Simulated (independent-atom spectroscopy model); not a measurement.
# Photoelectron survey of LiFeGe₂O₆

Material: LiFeGe₂O₆, density 4.49 g/cm³ (from a DFT-relaxed cell). Simulated survey. Each area is atoms × Dirac-Hartree-Slater cross section × dipole angular factor (unpolarised light) × TPP-2M mean free path, with flat transmission and tabulated elemental binding energies, so there are no chemical shifts. The TPP-2M gap parameter is set to 0, which shortens the paths if the solid is an insulator. Listed are full shells bound by more than 14 eV, with kinetic energy above 150 eV and area above 1 % of the strongest (a doublet is listed only if both partners pass the cuts on binding and kinetic energy, and then whole if its stronger partner passes 1 %); Auger lines and the 2s levels of N, O and F are left out, and shallow levels are bands in real solids.

Conditions: photon energy 1486.7 eV, 60° between source and analyser.

| binding energy (eV) | assignment | relative intensity |
| --- | --- | --- |
| 29.2 | Ge 3d5/2 | 11.3 |
| 29.8 | Ge 3d3/2 | 7.8 |
| 52.7 | Fe 3p | 11.4 |
| 91.3 | Fe 3s | 5.2 |
| 120.8 | Ge 3p3/2 | 31.8 |
| 124.9 | Ge 3p1/2 | 16.5 |
| 180.1 | Ge 3s | 16.3 |
| 532.0 | O 1s | 90.7 |
| 706.8 | Fe 2p3/2 | 45.4 |
| 719.9 | Fe 2p1/2 | 23.2 |
| 844.6 | Fe 2s | 17.8 |
| 1217.0 | Ge 2p3/2 | 100.0 |
| 1248.1 | Ge 2p1/2 | 47.9 |

**Question.** How do the shares of the listed intensity compare with the atomic fractions?

**Answer.** Ge: 54.5 % of the intensity, 20.0 % of the atoms; Fe: 24.2 % of the intensity, 10.0 % of the atoms; O: 21.3 % of the intensity, 60.0 % of the atoms. Subshell cross sections and mean free paths differ from peak to peak. No peak is listed for Li (not excited, outside the range or under the cut).
